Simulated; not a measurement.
Rb2MgCl4 in space group I4/mmm (No. 139; Rb on 4e, Mg on 2a, Cl on 4e, Cl on 4c) at seven volumes, DFT-r²SCAN with PAW potentials, shape and atoms relaxed at each. One row is withheld.

| V (Å³/atom) | P (GPa) | gap on the k-mesh (eV) |
|---|---|---|
| 26.295 | ? | ? |
| 27.162 | 1.74 | 5.93 |
| 28.029 | 0.79 | 5.78 |
| 28.896 | 0.00 | 5.65 |
| 29.763 | -0.64 | 5.52 |
| 30.630 | -1.14 | 5.40 |
| 31.497 | -1.52 | 5.30 |

Problem. Fit the shown pressures and predict the withheld one.

Solution. P = (3/2)B₀(x^(7/2) − x^(5/2))[1 + (3/4)(B′ − 4)(x − 1)] with x = (V₀/V)^(2/3). Least squares on the six rows gives V₀ = 28.891 Å³/atom, B₀ = 23.3 GPa, B′ = 6.33. At V = 26.295, x = 1.0648 and P = 2.95 GPa. The run itself gave 2.89 GPa.

Problem. Do the same for the gap.

Solution. A parabola in y = ln(V/V₀) gives E_g = 5.65 + (-4.4)y + (4)y² eV; at y = -0.0942 that is 6.09 eV. The run gave 6.09 eV.

The first step of the workflow began from a Materials Project structure, measured or hypothetical; the Crystallography Open Database copy checked does not list it. Whether it is the stable phase at ambient conditions was not checked. The cell was relaxed with r²SCAN under the symmetry of its start; its stability against distortions is not shown here. Spin–orbit coupling is left out wherever it is not named.

Potentials: the later of the program's two PAW sets.
